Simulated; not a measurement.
Crystals of one space group, with the same sites and like axis ratios (P6_3/mmc), relaxed and computed with PBE in a plane-wave PAW code.

```json
[
 {"crystal": "V2Si", "a (Å)": "4.259", "V (Å³/atom)": "13.07", "spin order and moments (μB)": "moments vanished", "ΔH_f (eV/atom)": "-0.36", "B₀ by P(V) fit (GPa)": "188"},
 {"crystal": "Nb2Si", "a (Å)": "4.582", "V (Å³/atom)": "16.35", "spin order and moments (μB)": "not spin-polarised", "ΔH_f (eV/atom)": "-0.35", "B₀ by P(V) fit (GPa)": "182"},
 {"crystal": "SiMo2", "a (Å)": "4.461", "V (Å³/atom)": "14.69", "spin order and moments (μB)": "not spin-polarised", "ΔH_f (eV/atom)": "-0.07", "B₀ by P(V) fit (GPa)": "228"},
 {"crystal": "Ta2Si", "a (Å)": "4.578", "V (Å³/atom)": "16.37", "spin order and moments (μB)": "not spin-polarised", "ΔH_f (eV/atom)": "-0.21", "B₀ by P(V) fit (GPa)": "195"},
 {"crystal": "SiW2", "a (Å)": "___", "V (Å³/atom)": "___", "spin order and moments (μB)": "not spin-polarised", "ΔH_f (eV/atom)": "___", "B₀ by P(V) fit (GPa)": "___"},
 {"crystal": "GeW2", "a (Å)": "4.543", "V (Å³/atom)": "15.67", "spin order and moments (μB)": "not spin-polarised", "ΔH_f (eV/atom)": "0.49", "B₀ by P(V) fit (GPa)": "231"}
]
```

### Question
What belongs in the gaps?

### Answer

- SiW2, a (Å): 4.471
- SiW2, V (Å³/atom): 14.95
- SiW2, ΔH_f (eV/atom): 0.24
- SiW2, B₀ by P(V) fit (GPa): 249

Constructed cells (a structure type filled with these elements, in neither database checked): V2Si, P6_3/mmc (Si on 2c, V on 2a, V on 2d); Nb2Si, P6_3/mmc (Si on 2c, Nb on 2a, Nb on 2d); SiMo2, P6_3/mmc (Si on 2c, Mo on 2a, Mo on 2d); Ta2Si, P6_3/mmc (Si on 2c, Ta on 2a, Ta on 2d); SiW2, P6_3/mmc (Si on 2c, W on 2a, W on 2d); GeW2, P6_3/mmc (Ge on 2c, W on 2a, W on 2d). Began spin-polarised and lost the moments: V2Si, P6_3/mmc (Si on 2c, V on 2a, V on 2d). All cells were relaxed under the symmetry of their starts (and spin orders); stability against distortions was not tested throughout. Rows with no word on spin ran without spin polarisation. Scalar-relativistic: spin–orbit coupling is off unless named, which matters more the heavier the elements.

Potentials: the later of the program's two PAW sets.

Formation energies count from the lowest solids of the elements computed at the same level, not from gases.
